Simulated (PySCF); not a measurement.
**AlBr2+ (SMILES [Br][Al+][Br]): properties at several levels of theory**

```json
[
 {"quantity": "highest occupied level", "value": "-17.56 eV", "level": "HF/def2-TZVPD, PySCF", "conditions": "[1]"},
 {"quantity": "highest occupied level", "value": "-13.45 eV", "level": "PBE/def2-TZVPD, PySCF", "conditions": "[2]"},
 {"quantity": "highest occupied level", "value": "-17.03 eV", "level": "ωB97X/def2-TZVPD, PySCF", "conditions": "[2]"},
 {"quantity": "mean static polarisability", "value": "55.3 bohr³", "level": "HF/def2-TZVPD, PySCF", "conditions": "[1]"},
 {"quantity": "mean static polarisability", "value": "61.7 bohr³", "level": "PBE/def2-TZVPD, PySCF", "conditions": "[2]"},
 {"quantity": "mean static polarisability", "value": "58.1 bohr³", "level": "ωB97X/def2-TZVPD, PySCF", "conditions": "[2]"},
 {"quantity": "orbital gap", "value": "12.28 eV", "level": "HF/def2-TZVPD, PySCF", "conditions": "[1]"},
 {"quantity": "orbital gap", "value": "4.20 eV", "level": "PBE/def2-TZVPD, PySCF", "conditions": "[2]"},
 {"quantity": "orbital gap", "value": "10.70 eV", "level": "ωB97X/def2-TZVPD, PySCF", "conditions": "[2]"}
]
```

[1] gas phase, geometry PBE-D3(BJ)/def2-TZVP. [2] gas phase, geometry B3LYP-D3(BJ)/def2-TZVP.

Levels differ between rows, so values are not all on one footing.
